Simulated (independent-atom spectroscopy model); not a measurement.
## RbHgSbSe₃: electron backscattering and penetration

Material: RbHgSbSe₃, density 5.5 g/cm³ (from a DFT-relaxed cell). Monte Carlo simulation with 6000 electron tracks, free-atom Dirac elastic cross sections and the Joy-Luo stopping power; no straggling, secondaries or channelling.

Beam tilt 0° from the normal.

```
beam (keV)  backscatter coefficient  mean exit energy / beam energy  depth holding 99 % of tracks (nm)  median deposition depth (nm)  radius holding 90 % of exits (nm)
        25                     0.40                            0.73                               2500                           740                               1400
        30                     0.41                            0.74                               3400                          1000                               1800
        50                     0.40                            0.74                               7800                          2300                               4300
```

Run: 3.2 s of CPU time on 1 thread of Intel(R) Xeon(R) Processor @ 2.60GHz (shared host), peak memory 0.87 GiB.
